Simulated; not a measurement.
Phonons of a relaxed structure of CdS by density-functional perturbation theory (low response-accuracy setting, no LO–TO term) at Γ and zone-boundary points with q components 0 or ½ of the primitive reciprocal vectors. All values below come from PBE (plane waves to 420 eV, PAW, scalar-relativistic). Γ-centred k-mesh 10×10×6, Fermi–Dirac smearing 0.05 eV. The values are rounded to 5 cm⁻¹; in metals and narrow-gap cells they move by 10 % and more with mesh and smearing.

```yaml
crystal:
  lattice:
    - [4.19594, 0.00000, 0.00000]
    - [-2.09797, 3.63379, 0.00000]
    - [0.00000, 0.00000, 6.83129]
  atoms:
    - { symbol: Cd, position: [0.33333, 0.66667, 0.99926] }
    - { symbol: Cd, position: [0.66667, 0.33333, 0.49926] }
    - { symbol: S, position: [0.33333, 0.66667, 0.37554] }
    - { symbol: S, position: [0.66667, 0.33333, 0.87554] }
```

Space group P6₃mc (No. 186), wurtzite type.

```csv
q,wavenumbers (cm⁻¹; i marks imaginary)
Γ,"0 (×3), 45 (×2), 130, 210, 220 (×2), 230 (×2), 280"
"M (½, 0, 0)","45, 55, 60, 70, 120, 130, 235, 240, 255, 260, 270, 280"
"A (0, 0, ½)","35 (×4), 95 (×2), 225 (×4), 280 (×2)"
"L (½, 0, ½)","50 (×4), 135 (×2), 245 (×4), 275 (×2)"
```

No instability shows at these points (nothing beyond 15i cm⁻¹, the threshold used here). Other wavevectors were not sampled, so this does not prove stability.

No spin polarisation in the result.
